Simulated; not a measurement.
As2Pt:
Space group Pa-3 (No. 205); a = b = c = 6.009 Å, α = β = γ = 90.00°

```tsv
atom	site	symmetry	x	y	z
Pt	4a	.-3.	0.0000	0.0000	0.0000
As	8c	.3.	0.3839	0.3839	0.3839
```

This is the r²SCAN-relaxed structure.

All from r²SCAN (plane waves, PAW), unless another level is named. Give the Young's modulus.

245 GPa.

What about the elastic constants (relaxed ions, GPa)?

C11 = 333, C12 = 62.6, C44 = 81.1.

Next, the highest zone-centre frequency (without LO–TO term)?

288 cm⁻¹.

The cell was relaxed with r²SCAN under the symmetry of its start. No spin polarisation was allowed. Scalar-relativistic: spin–orbit coupling is off unless named, which matters more the heavier the elements.

Potentials: the later of the program's two PAW sets.
